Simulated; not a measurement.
Input file for the unnamed code:

Unnamed-code input:
```yaml
crystal:
  lattice:
    - [5.1026012309, 0.0, 0.0]
    - [0.0, 5.8686132942, 0.0]
    - [0.0, 0.0, 2.8620206744]
  atoms:
    - { symbol: P, position: [0.33752408, 0.8718301184, 0.5] }
    - { symbol: P, position: [0.66247592, 0.1281698816, 0.5] }
    - { symbol: P, position: [0.83752408, 0.6281698816, 0.0] }
    - { symbol: P, position: [0.16247592, 0.3718301184, 0.0] }
    - { symbol: Ru, position: [0.5, 0.5, 0.5] }
    - { symbol: Ru, position: [0.0, 0.0, 0.0] }
kpoints:
  mp_grid: { grid: [6, 5, 10] }
hamiltonian:
  xc: pbesol
  pseudopotentials: { kind: paw }
scf:
  occupations: { method: fixed }
elastic: { mode: relaxed_ion, stencil: two_point, amplitude: 0.005, f_tol: 0.0005 }
```

Output (shortened):

```
Pseudopotentials: kind: paw
Pseudopotential: P, paw, valence charge 5
Pseudopotential: Ru, paw, valence charge 16
Functional definition: PBEsol
Crystal: 6 atoms, lattice volume = 85.704 Å³
Basis set: ecut = 420 eV, 1667 PW (Γ), exchange–correlation on 72×80×40 points (8 copies of the dense FFT grid, shifted against one another)
Bands: 32, of which v1, the nominal top of the filled ones, is band 26 counted from 1 (25 counted from 0)
Symmetry: 8 space group operations
Space group: Pnnm (ITA 58), of the structure as read, at distance tolerance 4.4e-5 Å
k-points: 72 of 300
PAW frozen core: P, regenerated for the run's functional, and the local potential with it
PAW frozen core: Ru, regenerated for the run's functional, and the local potential with it
Initial wavefunctions: pseudopotential atomic-orbital guess
Eigensolver: davidson
Functional: x = pbesol(κ = 0.804, μ = 0.12345679012345678), c = pbesol(β = 0.046)
all-band conjugate gradients solve this SCF's bands
SCF 1 converged in 10 iterations: F = -14597.376223 eV  dr2 = 9.06e-14
relax step   1: F+E_penalty+E_count = -14597.37622337 eV  Δ(F+E_penalty+E_count) = +0.000e0 eV  max|allowed force component| = 5.851e-4 eV/Å  Δτ_max = 0.0000 Å  (10 SCF iters, accepted)
Crystal: 6 atoms, lattice volume = 85.704 Å³
Initial density: handed on by an earlier stage of this run
Initial wavefunctions: pseudopotential atomic-orbital guess (no wavefunctions were taken with the density)
SCF 2 converged in 7 iterations: F = -14597.376223 eV  dr2 = 3.52e-14
relax step   2: F+E_penalty+E_count = -14597.37622342 eV  Δ(F+E_penalty+E_count) = -5.022e-8 eV  max|allowed force component| = 2.556e-4 eV/Å  Δτ_max = 0.0000 Å  (7 SCF iters, accepted)
Crystal: 6 atoms, lattice volume = 85.704 Å³
SCF 3 converged in 10 iterations: F = -14597.376223 eV  dr2 = 5.23e-17
Crystal: 6 atoms, lattice volume = 85.275 Å³
Basis set: ecut = 420 eV, 1659 PW (Γ), exchange–correlation on 72×80×40 points (8 copies of the dense FFT grid, shifted against one another)
SCF 4 converged in 11 iterations: F = -14597.373280 eV  dr2 = 8.47e-15
relax step   1: F+E_penalty+E_count = -14597.37328040 eV  Δ(F+E_penalty+E_count) = +0.000e0 eV  max|allowed force component| = 3.695e-2 eV/Å  Δτ_max = 0.0000 Å  (11 SCF iters, accepted)
density extrapolation: transplant  |δρ|_rms = 6.088e-2 e/Å³  SAD shift = 6.490e-4 e/Å³
Crystal: 6 atoms, lattice volume = 85.275 Å³
Initial wavefunctions: those handed on with the density
SCF 5 converged in 8 iterations: F = -14597.373465 eV  dr2 = 1.80e-14
[...]
density extrapolation: transplant  |δρ|_rms = 6.063e-2 e/Å³  SAD shift = 9.296e-6 e/Å³
Crystal: 6 atoms, lattice volume = 85.703 Å³
SCF 46 converged in 7 iterations: F = -14597.375075 eV  dr2 = 4.84e-14
relax step   4: F+E_penalty+E_count = -14597.37507457 eV  Δ(F+E_penalty+E_count) = -3.605e-8 eV  max|allowed force component| = 2.929e-5 eV/Å  Δτ_max = 0.0000 Å  (7 SCF iters, accepted)
Crystal: 6 atoms, lattice volume = 85.703 Å³
SCF 47 converged in 10 iterations: F = -14597.375075 eV  dr2 = 1.03e-16
Crystal: 6 atoms, lattice volume = 85.703 Å³
SCF 48 converged in 12 iterations: F = -14597.374818 eV  dr2 = 9.64e-15
relax step   1: F+E_penalty+E_count = -14597.37481840 eV  Δ(F+E_penalty+E_count) = +0.000e0 eV  max|allowed force component| = 4.376e-2 eV/Å  Δτ_max = 0.0000 Å  (12 SCF iters, accepted)
density extrapolation: transplant  |δρ|_rms = 6.063e-2 e/Å³  SAD shift = 8.927e-4 e/Å³
Crystal: 6 atoms, lattice volume = 85.703 Å³
SCF 49 converged in 10 iterations: F = -14597.375075 eV  dr2 = 3.34e-14
relax step   2: F+E_penalty+E_count = -14597.37507452 eV  Δ(F+E_penalty+E_count) = -2.561e-4 eV  max|allowed force component| = 6.978e-4 eV/Å  Δτ_max = 0.0022 Å  (10 SCF iters, accepted)
density extrapolation: transplant  |δρ|_rms = 6.063e-2 e/Å³  SAD shift = 1.235e-5 e/Å³
Crystal: 6 atoms, lattice volume = 85.703 Å³
SCF 50 converged in 7 iterations: F = -14597.375075 eV  dr2 = 4.12e-14
relax step   3: F+E_penalty+E_count = -14597.37507457 eV  Δ(F+E_penalty+E_count) = -4.916e-8 eV  max|allowed force component| = 6.231e-5 eV/Å  Δτ_max = 0.0000 Å  (7 SCF iters, accepted)
Crystal: 6 atoms, lattice volume = 85.703 Å³
SCF 51 converged in 10 iterations: F = -14597.375075 eV  dr2 = 1.53e-16
SCF converged after 10 iterations
Stability not checked: this state was not tested for a lower state beside it, because too few of the mixer's solves of this state at the end of the SCF gave a …
Free energy (F): -14597.376223 eV
Harris-Foulkes:  -14597.376223 eV  (|F-HF|=5.46e-12)
Internal energy: -14597.376223 eV  (E = F + TS)
E sigma→0 (E₀):  -14597.376223 eV
Fermi energy:    13.798991 eV
--- Per-component energies (eV) ---
  E_band       = -239.001216
  E_kinetic    = 1321.506680
  E_local      = -4196.903479  (includes V_loc(G=0)·N_el)
  E_nonlocal   = 823.016782
  E_hartree    = 1508.785092
  E_xc         = -629.307472
  E_vxc        = -728.659040  (∫ρ·V_xc dr)
  E_paw        = -9015.535411  (= ΣΔE_a)
  E_vpaw       = -475.531948  (= ΣTr[D̂ρ^β])
  E_aug_tail   = -0.000395  (compensation charges beyond the density's cutoff)
  E_ewald      = -4409.628996
  E_core_change = 0.690976  (= ΣΔE_core)
  E_smearing   =  0.000000  (= −TS)
  E_closure    =  0.000000  (closes the sum)
  Σ components = -14597.376223   (vs F -14597.376223, Δ=0.00e0)
--- Forces (eV/Å), atoms counted from 1 ---
  atom   1  P      0.00025559     0.00023306     0.00000000
  atom   2  P     -0.00025559    -0.00023306     0.00000000
  atom   3  P      0.00025559    -0.00023306     0.00000000
  atom   4  P     -0.00025559     0.00023306     0.00000000
  atom   5  Ru     0.00000000     0.00000000     0.00000000
  atom   6  Ru     0.00000000     0.00000000     0.00000000
  max |Σ_I F_I| component: 0.0 eV/Å
--- Stress (GPa, compression-positive) ---
        0.003556       0.000000       0.000000
        0.000000      -0.000526       0.000000
        0.000000       0.000000      -0.005154
  P = ⅓ Tr σ = -0.0007 GPa (-0.007 kbar)
  The stress holds the Pulay correction. Without it, at fixed plane waves, as pw.x and ABINIT print it: P = -0.0493 GPa
  The stress includes an estimate of the error left by incomplete SCF convergence (largest component  0.0000 GPa; it does not cover the PAW one-centre terms).
--- Band table (eV; the first three rows and the last of 72) ---
  k-point 0: bands = ["-58.2708", "-58.2706", "-28.4619", "-28.4578", "-28.2970", "-28.2959", "-28.1550", "-28.1479", "-0.1165", "1.8364", "4.2199", "4.8199", "7.2696", "8.3824", "8.9375", "9.8336", "10.2222", "11.0087", "11.0106", "11.6542", "11.8757", …
  k-point 1: bands = ["-58.2681", "-58.2679", "-28.4578", "-28.4540", "-28.3281", "-28.3270", "-28.1518", "-28.1450", "0.0498", "1.9777", "4.3125", "4.8751", "7.4419", "8.5939", "9.1474", "9.8698", "9.9416", "10.7693", "10.9279", "11.6182", "12.1325", …
  k-point 2: bands = ["-58.2612", "-58.2610", "-28.4473", "-28.4439", "-28.4087", "-28.4079", "-28.1434", "-28.1376", "0.5372", "2.3806", "4.5678", "5.0170", "7.9134", "9.1906", "9.2383", "9.6123", "10.3037", "10.3160", "10.3758", "11.3095", "12.0211", …
  k-point 71: bands = ["-58.2428", "-58.2428", "-28.6160", "-28.6160", "-28.4187", "-28.4187", "-28.1197", "-28.1197", "3.0487", "3.0487", "5.9771", "5.9771", "7.6372", "7.6372", "8.5088", "8.5088", "9.7816", "9.7816", "10.4961", "10.4961", "11.7703", …
  band table: 32 of 32 bands, residual norms ≤ 1.0e-3 eV
--- Elastic constants: 6 strain directions × 2 members + reference (group order 8) ---
  dense FFT box of the reference and of every strained cell: 36×40×20
  strains applied: 11, 22, 33, 23, 13, 12; error gains …
  reference relaxed by the batch: 2 steps …
  largest displacement 2.2e-5 Å; the constants are those of the deck's cell at these positions:
  atoms:
    - { symbol: P, position: [0.3375268635433207, 0.8718328774495712, 0.49999999999999994] }
    - { symbol: P, position: [0.6624731364566793, 0.12816712255042886, 0.49999999999999994] }
    - { symbol: P, position: [0.8375268635433206, 0.6281671225504288, 0.0] }
    - { symbol: P, position: [0.16247313645667927, 0.37183287744957105, 0.0] }
    - { symbol: Ru, position: [0.49999999999999994, 0.49999999999999994, 0.49999999999999994] }
    - { symbol: Ru, position: [0.0, 0.0, 0.0] }
  C = ∂σ_k/∂η_j (tension-positive GPa; Voigt order 11 22 33 23 13 12):
       408.806    137.110    131.957      0.000      0.000      0.000
       137.085    516.196     48.523      0.000      0.000      0.000
       131.977     48.514    342.320      0.000      0.000      0.000
         0.000      0.000      0.000     93.297      0.000      0.000
         0.000      0.000      0.000      0.000    190.346      0.000
         0.000      0.000      0.000      0.000      0.000    171.648
  reference stress σ⁰ (GPa):     -0.004      0.001      0.005      0.000      0.000      0.000
  moduli (Voigt/Reuss/Hill, GPa): K = 211.39/204.55/207.97   G = 154.37/140.77/147.57   E = 358.03   ν = 0.213
  mechanically stable: yes (min eigenvalue of sym C = 93.30 GPa)
  strain η (Voigt 11):  stress-route row diagonal C_11 = 408.81 GPa, energy-path curvature d²(F+E_count+ΔE)/dδ²/Ω₀ = 408.76 GPa
         δ    σ_11 (GPa)             F (eV)   n_scf  n_hpsi   n_pw
    -5.000e-3      -2.0687      -14597.3734671       9   36948   1694   relax 3 steps, max|allowed force component| 2.38e-5 eV/Å
     5.000e-3       2.0194      -14597.3735232       9   36119   1700   relax 3 steps, max|allowed force component| 2.23e-6 eV/Å
  strain η (Voigt 22):  stress-route row diagonal C_22 = 516.20 GPa, energy-path curvature d²(F+E_count+ΔE)/dδ²/Ω₀ = 516.17 GPa
         δ    σ_22 (GPa)             F (eV)   n_scf  n_hpsi   n_pw
    -5.000e-3      -2.6233      -14597.3727340       9   37016   1686   relax 3 steps, max|allowed force component| 2.01e-5 eV/Å
     5.000e-3       2.5387      -14597.3728031       9   36945   1706   relax 3 steps, max|allowed force component| 7.23e-7 eV/Å
  strain η (Voigt 33):  stress-route row diagonal C_33 = 342.32 GPa, energy-path curvature d²(F+E_count+ΔE)/dδ²/Ω₀ = 342.28 GPa
         δ    σ_33 (GPa)             F (eV)   n_scf  n_hpsi   n_pw
    -5.000e-3      -1.7393      -14597.3739185       9   36867   1690   relax 3 steps, max|allowed force component| 9.17e-6 eV/Å
     5.000e-3       1.6839      -14597.3739470       9   36533   1700   relax 3 steps, max|allowed force component| 5.55e-7 eV/Å
  strain η (Voigt 23):  stress-route row diagonal C_44 = 93.30 GPa, energy-path curvature d²(F+E_count+ΔE)/dδ²/Ω₀ = 93.28 GPa
         δ    σ_23 (GPa)             F (eV)   n_scf  n_hpsi   n_pw
    -5.000e-3      -0.4665      -14597.3755993       9   53183   1698   relax 3 steps, max|allowed force component| 3.35e-5 eV/Å
     5.000e-3       0.4665      -14597.3755993       9   53829   1698   relax 2 steps, max|allowed force component| 2.00e-4 eV/Å
  strain η (Voigt 13):  stress-route row diagonal C_55 = 190.35 GPa, energy-path curvature d²(F+E_count+ΔE)/dδ²/Ω₀ = 190.34 GPa
         δ    σ_13 (GPa)             F (eV)   n_scf  n_hpsi   n_pw
    -5.000e-3      -0.9517      -14597.3749510       9   48147   1694   relax 3 steps, max|allowed force component| 2.10e-4 eV/Å
     5.000e-3       0.9517      -14597.3749510       9   48246   1694   relax 3 steps, max|allowed force component| 4.21e-4 eV/Å
  strain η (Voigt 12):  stress-route row diagonal C_66 = 171.65 GPa, energy-path curvature d²(F+E_count+ΔE)/dδ²/Ω₀ = 171.66 GPa
         δ    σ_12 (GPa)             F (eV)   n_scf  n_hpsi   n_pw
    -5.000e-3      -0.8582      -14597.3750746      10   52114   1698   relax 4 steps, max|allowed force component| 2.93e-5 eV/Å
     5.000e-3       0.8582      -14597.3750746      10   52204   1698   relax 3 steps, max|allowed force component| 6.23e-5 eV/Å
```

Cost: around 8 core-minutes (rough) on shared cores.

The first step of the workflow began from a Materials Project structure, measured or hypothetical; the Crystallography Open Database files this formula in space group No. 58, but the cells were not matched. Its standing as an ambient phase is unchecked. The PBEsol relaxation kept the symmetry of its start; its stability against distortions is not shown here. No spin polarisation was allowed. Scalar-relativistic: spin–orbit coupling is off unless named, which matters more the heavier the elements.

Potentials: the later of the program's two PAW sets.

The unnamed code is a plane-wave DFT program.
